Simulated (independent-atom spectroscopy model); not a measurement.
**Nb₃Co₃C: ion backscattering**

Material: Nb₃Co₃C, density 8.481 g/cm³ (from a DFT-relaxed cell). Simulated ion backscattering from a thin film (Rutherford cross sections with L'Ecuyer screening, mean atomic weights, no energy loss or resonances); ideal resolution, and atoms about as light as the ion give no peak.

Conditions: 2 MeV ⁴He ions, scattering angle 170°.

```tsv
energy (keV)	assignment	relative intensity	kinematic factor	cross section (b/sr)
505	C	0.57	0.2526	0.0375
1527	Co	43.3	0.7634	0.947
1685	Nb	100.0	0.8427	2.19
```

Problem. How do the shares of the listed intensity compare with the atomic fractions?

Solution. Nb: 69.5 % of the intensity, 42.9 % of the atoms; Co: 30.1 % of the intensity, 42.9 % of the atoms; C: 0.4 % of the intensity, 14.3 % of the atoms. The Rutherford cross section grows roughly as Z².
